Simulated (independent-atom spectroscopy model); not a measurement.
Pr₅Ni₁₉: electron backscattering and penetration

Material: Pr₅Ni₁₉, density 8.529 g/cm³ (from a DFT-relaxed cell). Monte Carlo simulation with 6000 electron tracks, free-atom Dirac elastic cross sections and the Joy-Luo stopping power; no straggling, secondaries or channelling.

Beam tilt 45° from the normal.

```
beam (keV)  backscatter coefficient  mean exit energy / beam energy  depth holding 99 % of tracks (nm)  median deposition depth (nm)  radius holding 90 % of exits (nm)
         2                     0.43                            0.72                                 29                           7.4                                 16
        15                     0.46                            0.75                                620                           170                                370
        25                     0.46                            0.76                               1500                           410                                830
```

Run: 1.3 s of CPU time on 1 thread of Intel(R) Xeon(R) Processor @ 2.60GHz (shared host), peak memory 0.87 GiB.
